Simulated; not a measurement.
**Ge3Rh, settings compared**

Input:

```yaml
crystal:
  lattice:
    - [3.1659239, 0.0, 0.0]
    - [1.58296244, -4.518115, 0.0]
    - [0.0, 0.0, -8.33780713]
  atoms:
    - { symbol: Rh, position: [0.2357, 0.5286, 0.636] }
    - { symbol: Rh, position: [0.7643, 0.4714, 0.136] }
    - { symbol: Ge, position: [0.636, 0.728, 0.419] }
    - { symbol: Ge, position: [0.364, 0.272, 0.919] }
    - { symbol: Ge, position: [0.9507, 0.0986, 0.642] }
    - { symbol: Ge, position: [0.0493, 0.9014, 0.142] }
    - { symbol: Ge, position: [0.6329, 0.7342, 0.841] }
    - { symbol: Ge, position: [0.3671, 0.2658, 0.341] }
  symmetry: { tolerance: 0.0003 }
kpoints:
  mp_grid: { grid: [6, 6, 2], shift: [0, 0, 0] }
magnetization:
  spin_polarized: false
scf:
  occupations: { method: gaussian, width: 0.1133 }
hamiltonian:
  pseudopotentials: { kind: paw }
  xc: pbe
basis:
  ecutwfc: 420
output:
  forces: true
  stress: true
  eigenvalues: true
  write_density: true
  write_potential: true
  elf: true
  volumetric_format: npy
```

Launch command:

```bash
dft run input.yaml --threads 1 --pin off --max-ram 2560MiB --backend cpu --events-out ev --progress --plain --runs-dir out
```

Origin of the cell: a known structure type with other elements, at an estimated volume, so it need not be a known compound.

Output of this run (shortened):

```
Warning: crystal.lattice misses the space group found at crystal.symmetry.tolerance 3.0e-4 in a digit that the deck types, which is why this is a warning: making the lattice exact moves one o […]
Pseudopotentials: kind: paw
Pseudopotential: Rh, paw, valence charge 17, recommended cutoff 420 eV (normal), Rh.paw
Pseudopotential: Ge, paw, valence charge 14, recommended cutoff 420 eV (normal), Ge.paw
Functional definition: PBE
  exchange = pbe_x(kappa = kappa, mu = beta*pi^2/3)
  correlation = pbe_c(beta = beta)
Crystal: 8 atoms, lattice volume = 119.264 Å³
Basis set: ecut = 420 eV, 2301 PW (Γ), exchange–correlation on 48×64×120 points (8 copies of the dense FFT grid, shifted against one another)
Bands: 71, of which v1, the nominal top of the filled ones, is band 59 counted from 1 (58 counted from 0)
Symmetry: 4 space group operations
Space group: Cmc21 (ITA 36), of the structure as read, at distance tolerance 1.5e-3 Å
[… 5 lines left out …]
Initial density: superposition of atomic densities (neutral atoms: chi_scale 0, normalization atom), corrected by the library's trained network
Functional: x = pbe(κ = 0.804, μ = 0.219515), c = pbe(β = 0.066725)
SCF iter   1: F=—  HF=-38574.883314 eV  Δρ=6.76e-3  dr2=4.37e-2  defer=8
SCF iter   2: F=—  HF=-38574.880678 eV  Δρ=3.48e-3  dr2=1.32e-2  defer=9
SCF iter   3: F=—  HF=-38574.878752 eV  Δρ=6.87e-4  dr2=8.43e-4  defer=9
SCF iter   4: F=—  HF=-38574.878591 eV  Δρ=2.41e-4  dr2=6.85e-5  defer=9
SCF iter   5: F=—  HF=-38574.878524 eV  Δρ=1.15e-4  dr2=1.42e-5  defer=9
SCF iter   6: F=—  HF=-38574.878498 eV  Δρ=3.32e-5  dr2=1.53e-6  defer=9
SCF iter   7: F=—  HF=-38574.878498 eV  Δρ=1.02e-5  dr2=1.13e-7  defer=9
SCF iter   8: F=-38574.878498 eV  HF=-38574.878498 eV  Δρ=3.28e-6  dr2=9.55e-9
SCF 1 converged in 8 iterations: F = -38574.878498 eV  dr2 = 9.55e-9
SCF converged after 8 iterations
Free energy (F): -38574.878498 eV
Harris-Foulkes:  -38574.878498 eV  (|F-HF|=1.13e-8)
Internal energy: -38574.842826 eV  (E = F + TS)
E sigma→0 (E₀):  -38574.860662 eV
Entropy (-TS):   -0.035672 eV (-4.459 meV/atom)
Fermi energy:    16.733629 eV
--- Per-component energies (eV) ---
  E_band       = -637.343161
  E_kinetic    = 1839.493036
  E_local      = -15443.360059  (includes V_loc(G=0)·N_el)
  E_nonlocal   = 3217.457935
  E_hartree    = 6556.837553
  E_xc         = -908.899669
  E_vxc        = -960.286093  (∫ρ·V_xc dr)
  E_paw        = -19285.674038  (= ΣΔE_a)
  E_vpaw       = -2404.324118  (= ΣTr[D̂ρ^β])
  E_aug_tail   = 0.003732  (compensation charges beyond the density's cutoff)
  E_ewald      = -14550.701317
  E_smearing   = -0.035672  (= −TS)
  Σ components = -38574.878498   (vs F -38574.878498, Δ=0.00e0)
--- Forces (eV/Å), atoms counted from 1 ---
  atom   1  Rh    -0.000000     0.020941     0.441767
  atom   2  Rh     0.000000    -0.020941     0.441767
  atom   3  Ge     0.000000    -0.123542     0.120823
  atom   4  Ge    -0.000000     0.123542     0.120823
  atom   5  Ge     0.000000    -0.250439     0.219896
  atom   6  Ge    -0.000000     0.250439     0.219896
  atom   7  Ge     0.000000    -0.025666    -0.782480
  atom   8  Ge    -0.000000     0.025666    -0.782480
  max |Σ_I F_I| component: 1.24e-5 eV/Å
--- Stress (GPa, compression-positive) ---
       24.148975       0.000000       0.000000
        0.000000      21.688293      -0.000000
        0.000000      -0.000000      17.840249
  P = ⅓ Tr σ = 21.2258 GPa (212.258 kbar)
```

The same input was run again with these changes:

1. `kpoints.mp_grid.grid` [6, 6, 2] → [3, 3, 1]; `scf.initial_density.chi_scale` default → 0.3
2. `scf.mixing.preconditioner` default → ldos; `scf.occupations.width` 0.1133 → default; `scf.occupations.method` gaussian → tetrahedron_uncorrected
3. `crystal.symmetry` { tolerance: 0.0003 } → { detect: false }; `scf.convergence.dr2_threshold` default → 0.0001
4. `scf.mixing.algorithm` default → msr1; `scf.mixing.beta` default → 0.5

```csv
run,end,SCF iterations,P (GPa),max force component (eV/Å),gap on mesh (eV),moment (μB),ΔE(σ→0) (meV/atom)
base,converged,8,21.23,0.782,none,–,0
1,converged,11,21.04,1.061,none,–,-43.15
2,input refused,0,–,–,–,–,–
3,converged,6,21.23,0.782,none,–,0.00
4,converged,8,21.23,0.782,none,–,0.00
```

Energies are compared only where functional, datasets, charge and starting cell are the same.

Not properties of the system: run 1 (too coarse or loose: `kpoints.mp_grid.grid` = [3, 3, 1]).

Caveats of the base run: no moments, though an odd count or open d shells may carry them; the k mesh is coarse if the cell is a metal.

Run 3: the SCF threshold is loose for forces.

The base run took 28 s on 1 thread of Arm Neoverse V2, on a shared host, peak memory 0.5 GiB, from the program's own first density.
